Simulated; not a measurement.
Input:

Input:
```yaml
crystal:
  lattice:
    - [5.0299907323, 0.0, 0.0]
    - [0.0, 3.7277363597, 0.0]
    - [0.0, 0.0, 7.0726576519]
  atoms:
    - { symbol: Si, position: [0.2864454849, 0.25, 0.6145923284] }
    - { symbol: Si, position: [0.7135545151, 0.75, 0.3854076716] }
    - { symbol: Si, position: [0.2135545151, 0.75, 0.1145923284] }
    - { symbol: Si, position: [0.7864454849, 0.25, 0.8854076716] }
    - { symbol: Ni, position: [0.4596207639, 0.25, 0.2964387171] }
    - { symbol: Ni, position: [0.5403792361, 0.75, 0.7035612829] }
    - { symbol: Ni, position: [0.0403792361, 0.75, 0.7964387171] }
    - { symbol: Ni, position: [0.9596207639, 0.25, 0.2035612829] }
    - { symbol: Ni, position: [0.3309805489, 0.25, 0.939539064] }
    - { symbol: Ni, position: [0.6690194511, 0.75, 0.060460936] }
    - { symbol: Ni, position: [0.1690194511, 0.75, 0.439539064] }
    - { symbol: Ni, position: [0.8309805489, 0.25, 0.560460936] }
kpoints:
  mp_grid: { grid: [8, 11, 6] }
basis: { xc_grid: 2 }
hamiltonian:
  xc: pbe
  pseudopotentials: { paw: { folder: ./paw }, kind: paw }
scf:
  occupations: { method: gaussian, width: 0.05 }
relax:
  f_tol: 0.01
  max_steps: 60
  cell: { stress_tol: 0.03 }
output: { eigenvalues: true }
```

Output (shortened):

```
Pseudopotential: Si, paw, valence charge 4
Pseudopotential: Ni, paw, valence charge 18
Functional definition: PBE
Crystal: 12 atoms, lattice volume = 132.616 Å³
Basis set: ecut = 420 eV, 2615 PW (Γ), exchange–correlation on 72×50×96 points (8 copies of the dense FFT grid, shifted against one another)
Bands: 96, of which v1, the nominal top of the filled ones, is band 80 counted from 1 (79 counted from 0)
Symmetry: 8 space group operations
Space group: Pnma (ITA 62), of the structure as read, at distance tolerance 5.1e-5 Å
k-points: 120 of 528
SCF 1 converged in 9 iterations: F = -49267.613916 eV  dr2 = 5.51e-8
relax step   1: F+E_penalty+E_count = -49267.61391618 eV  Δ(F+E_penalty+E_count) = +0.000e0 eV  max|allowed force component| = 5.738e-3 eV/Å  Δτ_max = 0.0000 Å  P = -0.039 GPa  Ω = 132.616 Å³  (9 SCF iters, dr2 threshold 1.00e-7 eV, accepted)
Crystal: 12 atoms, lattice volume = 132.597 Å³
SCF 2 converged in 6 iterations: F = -49267.613953 eV  dr2 = 4.54e-11
relax step   2: F+E_penalty+E_count = -49267.61395325 eV  Δ(F+E_penalty+E_count) = -3.707e-5 eV  max|allowed force component| = 3.244e-3 eV/Å  Δτ_max = 0.0004 Å  P = -0.016 GPa  Ω = 132.597 Å³  energy of the carried Pulay correction = +7.317e-6 eV  (6 SCF …
Crystal: 12 atoms, lattice volume = 132.582 Å³
SCF 3 converged in 6 iterations: F = -49267.613977 eV  dr2 = 1.14e-10
relax step   3: F+E_penalty+E_count = -49267.61397704 eV  Δ(F+E_penalty+E_count) = -2.379e-5 eV  max|allowed force component| = 5.293e-4 eV/Å  Δτ_max = 0.0006 Å  P = -0.001 GPa  Ω = 132.582 Å³  energy of the carried Pulay correction = +1.341e-5 eV  (6 SCF …
Crystal: 12 atoms, lattice volume = 132.582 Å³
SCF 4 converged in 8 iterations: F = -49267.613962 eV  dr2 = 5.55e-14
relax step   4: F+E_penalty+E_count = -49267.61396240 eV  Δ(F+E_penalty+E_count) = +1.465e-5 eV  max|allowed force component| = 5.254e-4 eV/Å  Δτ_max = 0.0000 Å  P = -0.001 GPa  Ω = 132.582 Å³  stress off target by 5.81e-3 GPa  SCF on the basis re-selected at …
SCF converged after 8 iterations
Stability not checked: this state was not tested for a lower state beside it, because too few of the mixer's solves of this state at the end of the SCF gave a …
Free energy (F): -49267.613962 eV
Harris-Foulkes:  -49267.613962 eV  (|F-HF|=7.28e-12)
Internal energy: -49267.606333 eV  (E = F + TS)
E sigma→0 (E₀):  -49267.610148 eV
Entropy (-TS):   -0.007629 eV (-0.636 meV/atom)
Fermi energy:    16.821786 eV
--- Per-component energies (eV) ---
  E_band       = -2354.900389
  E_kinetic    = 2914.266147
  E_local      = -26248.636513  (includes V_loc(G=0)·N_el)
  E_nonlocal   = -860.030378
  E_hartree    = 14010.840835
  E_xc         = -1140.884935
  E_vxc        = -1372.709014  (∫ρ·V_xc dr)
  E_paw        = -15305.749672  (= ΣΔE_a)
  E_vpaw       = -4809.479678  (= ΣTr[D̂ρ^β])
  E_aug_tail   = 0.007349  (compensation charges beyond the density's cutoff)
  E_ewald      = -22637.419166
  E_smearing   = -0.007629  (= −TS)
  E_closure    =  0.000000  (closes the sum)
  Σ components = -49267.613962   (vs F -49267.613962, Δ=0.00e0)
--- Forces (eV/Å), atoms counted from 1 ---
  atom   1  Si     0.00044034     0.00000000    -0.00000186
  atom   2  Si    -0.00044034     0.00000000     0.00000186
  atom   3  Si    -0.00044034     0.00000000    -0.00000186
  atom   4  Si     0.00044034     0.00000000     0.00000186
  atom   5  Ni    -0.00007241     0.00000000    -0.00023428
  atom   6  Ni     0.00007241     0.00000000     0.00023428
  atom   7  Ni     0.00007241     0.00000000    -0.00023428
  atom   8  Ni    -0.00007241     0.00000000     0.00023428
  atom   9  Ni    -0.00052545     0.00000000     0.00005176
  atom  10  Ni     0.00052545     0.00000000    -0.00005176
  atom  11  Ni     0.00052545     0.00000000     0.00005176
  atom  12  Ni    -0.00052545     0.00000000    -0.00005176
  max |Σ_I F_I| component: 1.73e-18 eV/Å
--- Stress (GPa, compression-positive) ---
       -0.005291       0.000000       0.000000
        0.000000      -0.003968       0.000000
        0.000000       0.000000       0.005813
  P = ⅓ Tr σ = -0.0011 GPa (-0.011 kbar)
--- Band table (eV; the first three rows and the last of 120) ---
  k-point 0: bands = ["-86.7296", "-86.7292", "-86.7246", "-86.7246", "-86.5737", "-86.5734", "-86.5674", "-86.5673", "-47.2050", "-47.2027", "-47.2006", "-47.1967", "-47.1636", "-47.1541", "-47.1371", "-47.1296", "-47.1071", "-47.1039", "-47.0796", …
  k-point 1: bands = ["-86.7296", "-86.7292", "-86.7246", "-86.7246", "-86.5737", "-86.5734", "-86.5674", "-86.5673", "-47.2050", "-47.2031", "-47.2000", "-47.1968", "-47.1631", "-47.1550", "-47.1363", "-47.1299", "-47.1069", "-47.1041", "-47.0795", …
  k-point 2: bands = ["-86.7295", "-86.7293", "-86.7246", "-86.7246", "-86.5736", "-86.5735", "-86.5674", "-86.5673", "-47.2048", "-47.2038", "-47.1990", "-47.1973", "-47.1617", "-47.1571", "-47.1346", "-47.1310", "-47.1063", "-47.1048", "-47.0791", …
  k-point 119: bands = ["-86.7272", "-86.7272", "-86.7265", "-86.7265", "-86.5705", "-86.5705", "-86.5705", "-86.5705", "-47.2023", "-47.2023", "-47.2012", "-47.2012", "-47.1505", "-47.1505", "-47.1482", "-47.1482", "-47.0975", "-47.0975", "-47.0964", …
--- Relaxed structure (3 steps of the walk, 3 accepted, 1 SCFs on fresh bases) ---
  F+E_penalty+E_count = -49267.61396240 eV   max|allowed force component| = 5.254e-4 eV/Å   (the final SCF, on the basis selected at the relaxed cell)
  cell:  # Å, volume = 132.5821 Å³
    - [5.029535443153703, 0.0, 0.0]
    - [0.0, 3.7285395255332006, 0.0]
    - [0.0, 0.0, 7.069982847900171]
  atoms:
    - { symbol: Si, position: [0.2865904944143807, 0.25000000000000006, 0.6146675925203535] }
    - { symbol: Si, position: [0.7134095055856193, 0.7500000000000002, 0.3853324074796467] }
    - { symbol: Si, position: [0.21340950558561933, 0.7500000000000002, 0.11466759252035344] }
    - { symbol: Si, position: [0.7865904944143808, 0.25000000000000006, 0.8853324074796468] }
    - { symbol: Ni, position: [0.4594550643657809, 0.25000000000000006, 0.29639889896556343] }
    - { symbol: Ni, position: [0.5405449356342192, 0.7500000000000002, 0.7036011010344368] }
    - { symbol: Ni, position: [0.0405449356342191, 0.7500000000000002, 0.7963988989655635] }
    - { symbol: Ni, position: [0.959455064365781, 0.25000000000000006, 0.20360110103443677] }
    - { symbol: Ni, position: [0.33093621665104767, 0.25000000000000006, 0.9396807760328834] }
    - { symbol: Ni, position: [0.6690637833489524, 0.7500000000000002, 0.06031922396711703] }
    - { symbol: Ni, position: [0.16906378334895242, 0.7500000000000002, 0.4396807760328831] }
    - { symbol: Ni, position: [0.8309362166510477, 0.25000000000000006, 0.5603192239671172] }
```

Cost: around 7 core-minutes (rough) on shared cores.

Symmetry was held in the PBE relaxation. The run is not spin-polarised.

Potentials: the earlier of the program's two PAW sets.

The program is a plane-wave DFT code.
